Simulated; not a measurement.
AgW (L1₀ or tetragonal B2, P4/mmm) at seven volumes, r²SCAN (plane waves, PAW), shape and atoms relaxed at each. One row is withheld.

```tsv
V (Å³/atom)	P (GPa)
14.723	24.27
15.209	14.67
15.694	6.67
16.180	0.00
16.665	-5.53
17.150	?
17.636	-13.87
```

### Question
Fit the shown pressures and predict the withheld one.

### Answer
Third-order Birch–Murnaghan: P = (3/2)B₀(x^(7/2) − x^(5/2))[1 + (3/4)(B′ − 4)(x − 1)] with x = (V₀/V)^(2/3). Least squares on the six rows gives V₀ = 16.181 Å³/atom, B₀ = 201.4 GPa, B′ = 5.18. At V = 17.150, x = 0.9620 and P = -10.08 GPa. The run itself gave -10.11 GPa.

The start of the workflow was typed in or built on a structure type; neither database checked (COD, Materials Project) lists it. Its standing as an ambient phase is unchecked. Symmetry was held in the r²SCAN relaxation. At this level the phase is mechanically unstable. The run is not spin-polarised. Its formation energy is positive at this level, so it is also unstable against separation into the elements. Scalar-relativistic: spin–orbit coupling is off unless named, which matters more the heavier the elements.

Potentials: the later of the program's two PAW sets.
